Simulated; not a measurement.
## CdSe2: balancing the decomposition

The calculation used DFT PBE, scalar-relativistic, plane waves, PAW. Settings: cutoff 420 eV, Γ-centred meshes spaced at most about 0.3 Å⁻¹, and about 0.25 Å⁻¹ or finer for metals (2π included), Gaussian smearing. No spin polarisation.

The zero of energy is the elements' standard structures at the same level; no fitted shifts are applied.

These are static total energies at zero pressure. The reference form of Se is held partly by dispersion forces, which this level lacks.

A trial structure of CdSe2 (reached from: random cell; relaxed: space group R32 (No. 155), a = 6.695 Å, c = 10.977 Å) has a formation energy of -0.074 eV/atom. At its composition the lowest mixture among the elements and 2 reference phases computed alike (others may be missing) consists of these:

| phase | source | ΔE_f (eV/atom) |
| --- | --- | --- |
| Se (solid) | element | 0.000 |
| CdSe (F-43m) | Materials Project | -0.633 |

Q: Write the balanced decomposition and find its energy per atom, per formula unit and per mole of formula units.

A: Balancing Cd and Se gives CdSe2 → Se + CdSe. The left side holds 3 atoms, and the products take 1/3 (Se) and 2/3 (CdSe) of them. The mixture therefore lies at 1/3 × (0.000) + 2/3 × (-0.633) = -0.422 eV/atom. The reaction energy is -0.422 − (-0.074) = -0.348 eV/atom. Times 3 atoms that is -1.044 eV per CdSe2, and times 96.485 it is -101 kJ per mole of CdSe2. Decomposition is downhill, so the trial structure is unstable against this mixture.
